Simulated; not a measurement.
BAs (zinc blende, space group No. 216) at seven volumes, DFT-PBE with PAW potentials, scaled uniformly. One row is withheld.

```
V (Å³/atom)  P (GPa)  gap on the k-mesh (eV)
-----------  -------  ----------------------
12.653         15.02                    1.11
13.070          9.23                    1.14
13.488             ?                       ?
13.905          0.00                    1.20
14.322         -3.65                    1.23
14.739         -6.78                    1.26
15.156         -9.45                    1.28
```

Problem. Fit the shown pressures and predict the withheld one.

Solution. P = (3/2)B₀(x^(7/2) − x^(5/2))[1 + (3/4)(B′ − 4)(x − 1)] with x = (V₀/V)^(2/3). Least squares on the six rows gives V₀ = 13.905 Å³/atom, B₀ = 131 GPa, B′ = 4.12. At V = 13.488, x = 1.0205 and P = 4.25 GPa. The run itself gave 4.26 GPa.

Problem. Do the same for the gap.

Solution. To the digits shown, a straight line in y = ln(V/V₀) is enough: E_g = 1.20 + (1.0)y eV; at y = -0.0304 that is 1.17 eV. The run gave 1.17 eV.

Space group F-43m (zinc blende). The PBE relaxation kept the symmetry of its start. Spin–orbit coupling is left out wherever it is not named.

Potentials: the earlier of the program's two PAW sets.
